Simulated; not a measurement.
## CrCuO$_{2}$, first-principles data

CrCuO2:
```xyz
8
Lattice="4.9267 0.0000 0.0000 0.0000 2.9570 0.0000 -1.5536 0.0000 5.7449" Properties=species:S:1:pos:R:3 pbc="T T T"
Cu     0.0000     0.0000     0.0000
Cr     1.6866     0.0000     2.8724
O      0.0122     0.0000     1.8346
O      3.3610     0.0000     3.9103
Cu     2.4634     1.4785     0.0000
Cr    -0.7768     1.4785     2.8724
O      2.4755     1.4785     1.8346
O      0.8976     1.4785     3.9103
```
The run is spin-polarised; directions of the spins, atom by atom: 0 ↑ 0 0 0 ↓ 0 0.

Space group C2/m (No. 12); conventional cell a = 4.9267 Å, b = 2.9570 Å, c = 5.9513 Å, α = γ = 90.00°, β = 105.13°.

Method: the unnamed program at the PBEsol level (PAW). Geometry: relaxed at this level of theory. Other levels are named where they apply.

**Cell and energy**

```yaml
volume_per_atom: 10.46 Å³
density: 5.85 g/cm³
Formation energy from the elements (no fitted shifts): -1.40 eV/atom
```

**Electronic structure**

```yaml
band_gap: 1.16 eV (indirect)
valence_band_maximum: off the standard path, at k = (0.172, 0.401, -0.292) in fractions of the reciprocal vectors
conduction_band_minimum: off the standard path, at k = (0.354, 0.000, -0.188) in fractions of the reciprocal vectors
smallest_direct_gap_on_the_standard_path: 1.49 eV
electron_effective_mass: 0.68, 0.97, 1.2 mₑ (principal values)
hole_effective_mass: 1.6, 3.4, 5.3 mₑ (principal values)
```

**Magnetism**

```yaml
magnetic_order: antiferromagnetic
net_moment: 0.00 μB per atom
```

**Mechanics**

```yaml
Bulk modulus (Birch–Murnaghan fit): 139 GPa
Pressure derivative B′: 2.7
mechanical_stability: stable (all eigenvalues of C positive)
hill_bulk_and_shear_moduli: 164 and 54.6 GPa
Young's modulus: 147 GPa
Poisson's ratio: 0.35
debye_temperature_from_the_elastic_constants: 467 K
```

**Dielectric response**

```yaml
Electronic dielectric constant ε∞ (DFPT): 10.4 (xx), 10.0 (yy), 8.75 (zz)
Born charges (a third of the trace): Cu +0.90, Cr +3.00, O -1.95 e
```

The cell lies within 0.15 Å of space group R-3m, so the lower symmetry may be a remainder of the relaxation or due to the spin order. The cell was relaxed with PBEsol under the symmetry of its start, as lowered by the spin order. Magnetic state: antiferromagnetic, chosen from 4 collinear starts compared on coarse meshes (ties went to the first, and starts can fall back to one state), not a proven ground state. No Hubbard U is applied. Point labels and valley counts follow the cell and symmetry of the run, lower than the named group. The references are the lowest solids computed at this level, not always the standard phases (solids in place of the gases).

Potentials: the later of the program's two PAW sets.
